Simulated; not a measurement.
A starting guess for CdS:

```yaml
crystal:
  lattice:
    - [4.13559, 0.00000, 0.00000]
    - [-2.06779, 3.58152, 0.00000]
    - [0.00000, 0.00000, 6.77313]
  atoms:
    - { symbol: Cd, position: [0.66667, 0.33333, 0.00000] }
    - { symbol: Cd, position: [0.33333, 0.66667, 0.50000] }
    - { symbol: S, position: [0.66667, 0.33333, 0.62520] }
    - { symbol: S, position: [0.33333, 0.66667, 0.12520] }
```

Q: What pressure and largest force component does plane-wave PAW r²SCAN find here?

A: 0.8 GPa and 0.01 eV/Å.

Q: Cell and atoms are relaxed under the start's symmetry. What changes?

A: The volume grows by 1.3 % and the energy changes by -1 meV/atom; space group P6_3mc. Structure at the end of this first relaxation, on a coarse k-mesh:
```yaml
crystal:
  lattice:
    - [4.16333, 0.00000, 0.00000]
    - [-2.08167, 3.60555, 0.00000]
    - [0.00000, 0.00000, 6.76864]
  atoms:
    - { symbol: Cd, position: [0.66667, 0.33333, 0.00090] }
    - { symbol: Cd, position: [0.33333, 0.66667, 0.50090] }
    - { symbol: S, position: [0.66667, 0.33333, 0.62430] }
    - { symbol: S, position: [0.33333, 0.66667, 0.12430] }
```

The r²SCAN relaxation kept the symmetry of its start.

Potentials: the later of the program's two PAW sets.
